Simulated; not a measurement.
A starting guess for C:

```
CELL_PARAMETERS angstrom
      0.00000     1.77500     1.77500
      1.77500     0.00000     1.77500
      1.77500     1.77500     0.00000
ATOMIC_POSITIONS crystal
  C  0.75000 0.75000 0.75000
  C  0.50000 0.50000 0.50000
```

### Question
What pressure does DFT-PBE with PAW potentials find here?

### Answer
8.1 GPa.

### Question
Cell and atoms are relaxed under the start's symmetry. What changes?

### Answer
The volume grows by 1.8 % and the energy changes by -3 meV/atom; space group Fd-3m. Structure at the end of this relaxation, on an 11×11×11 k-mesh:
```
CELL_PARAMETERS angstrom
      0.00000     1.78578     1.78578
      1.78578     0.00000     1.78578
      1.78578     1.78578     0.00000
ATOMIC_POSITIONS crystal
  C  0.75000 0.75000 0.75000
  C  0.50000 0.50000 0.50000
```

The PBE relaxation kept the symmetry of its start.

Potentials: the later of the program's two PAW sets.
